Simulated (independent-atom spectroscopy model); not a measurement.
Calculated: angle-resolved photoelectron peak ratio of a uniform film on a substrate, with effective attenuation lengths from TPP-2M inelastic mean free paths (nominal band gaps) corrected for elastic scattering by the single-scattering albedo, Dirac-Hartree-Slater cross sections, magic-angle geometry in the dipole approximation. Angles are from the surface normal. Film Hf (12.06 g/cm³) on Si (2.33 g/cm³), photon energy 5414.7 eV, peaks Hf 3d5/2 (film) and Si 1s (substrate).

Attenuation lengths: 4.85 nm for the film peak in the film, 4.64 nm for the substrate peak in the film and 6.42 nm in the substrate.

Q: The model is R = R∞·[1 − exp(−d/(L_f cos θ))]/exp(−d/(L_s cos θ)), with L_f and L_s the lengths of the film and substrate peaks in the film, and R∞ = 1.982 the ratio of the two bulk signals. How thick is the film?

```tsv
emission angle (°)	film/substrate ratio
0	1.23
10	1.25
20	1.33
30	1.48
40	1.75
45	1.95
50	2.23
55	2.64
```

A: d = 2.3 nm. At normal emission 1 − exp(−d/L_f) = 0.378 and exp(−d/L_s) = 0.609, which gives R ≈ 1.23.
